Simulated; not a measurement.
# Polymorphs of YTaP₂

Method: DFT PBE, scalar-relativistic, plane waves, PAW. Settings: cutoff 420 eV, Γ-centred meshes spaced at most about 0.3 Å⁻¹, and about 0.25 Å⁻¹ or finer for metals (2π included), Gaussian smearing. No spin polarisation.

Energies over the elements count from the elements' standard structures at the same level, with no fitted energy shifts. The references include black phosphorus.

These are static total energies at zero pressure. The comparison covers the computed candidates alone. Spin–orbit coupling, which can matter for Ta, is left out. The reference form of P is held partly by dispersion forces, which this level lacks.

Invented guesses were relaxed alike, and ends that match in structure were merged. ΔE counts from the first row. Coordination counts P atoms around Ta and Y (those within 1.25 times the shortest such distance or 1.15 times the sum of covalent radii). The ends were matched against large subsets of the Crystallography Open Database and the Materials Project, so a missing match doesn't prove that a structure is unreported.

| # | reached from | type and space group | atoms | Å³/atom | coordination | ΔE (meV/atom) | gap on mesh (eV) | in databases |
| --- | --- | --- | --- | --- | --- | --- | --- | --- |
| 1 | a relaxed cell, shaken at random and relaxed again | P2_1/m (No. 11) | 8 | 19.5 | Y 6, Ta 6 | 0 | 0.00 | no match |
| 2 | NaVS2 type (P-3m1) | P-3m1 (No. 164) | 4 | 19.5 | Y 6, Ta 6 | 13 | 0.00 | no match |
| 3 | a relaxed cell, shaken at random and relaxed again | Pmma (No. 51) | 8 | 19.0 | Y 6, Ta 6 | 121 | 0.00 | no match |
| 4 | ordered mixture on the cation sites of wurtzite, changed on relaxing | P-6m2 (No. 187) | 4 | 22.7 | Y 5, Ta 5 | 284 | 0.00 | no match |

The lowest: Space group P2_1/m (No. 11), monoclinic, a = 6.498 Å, b = 3.676 Å, c = 6.541 Å, β = 90.6°. Y is surrounded by 6 P at 2.77–2.88 Å and 2 Ta at 3.26–3.31 Å; Ta is surrounded by 6 P at 2.51–2.71 Å, 2 Y at 3.26–3.31 Å and 2 Ta at 3.30 Å; around P on its first site lie 3 Ta at 2.51–2.53 Å and 3 Y at 2.77–2.78 Å; around P on its second site lie 3 Ta at 2.64–2.71 Å and 3 Y at 2.87–2.88 Å. Its energy over the elements is −1.04 eV/atom. A negative formation energy is needed for stability but isn't enough: competing phases decide. An observed structure of this formula, if there is one, may be missing.

```cif
data_structure
_symmetry_space_group_name_H-M 'P2_1/m'
_symmetry_Int_Tables_number 11
_cell_length_a 6.4979
_cell_length_b 3.6761
_cell_length_c 6.5408
_cell_angle_alpha 90.000
_cell_angle_beta 90.602
_cell_angle_gamma 90.000
_cell_volume 156.23
loop_
_atom_site_label
_atom_site_type_symbol
_atom_site_symmetry_multiplicity
_atom_site_Wyckoff_symbol
_atom_site_fract_x
_atom_site_fract_y
_atom_site_fract_z
_atom_site_occupancy
Y1 Y 2 e 0.74158 0.75000 0.00657 1
Ta1 Ta 2 e 0.78880 0.75000 0.50306 1
P1 P 2 e 0.91512 0.25000 0.73933 1
P2 P 2 e 0.42317 0.75000 0.69920 1
```

The second: Space group P-3m1 (No. 164), trigonal, a = 3.695 Å, c = 6.582 Å. Y has 6 P at 2.82 Å, 2 Ta at 3.29 Å and 6 Y at 3.70 Å; around Ta lie 6 P at 2.58 Å and 2 Y at 3.29 Å; around P lie 3 Ta at 2.58 Å and 3 Y at 2.82 Å. Counting P atoms around Ta and Y, the first and the second both have Y 6, Ta 6. The first is the arrangement of the second in a distorted form. Shaken at random and relaxed again, row 2 falls into row 1, 13 meV/atom lower, so it is a saddle point or a shallow minimum. Shaken at random and relaxed again, row 4 falls into row 3, 164 meV/atom lower, so it is a saddle point or a shallow minimum. Cells without such a test can be saddle points.

```yaml
crystal:
  lattice:
    - [3.69507, 0.00000, 0.00000]
    - [-1.84754, 3.20003, 0.00000]
    - [0.00000, 0.00000, 6.58219]
  atoms:
    - { symbol: Y, position: [0.00000, 0.00000, 0.00000] }
    - { symbol: Ta, position: [0.00000, 0.00000, 0.50000] }
    - { symbol: P, position: [0.66667, 0.33333, 0.72053] }
    - { symbol: P, position: [0.33333, 0.66667, 0.27947] }
```

Some types were kept out of the candidates beforehand, so the set may lack a known form.
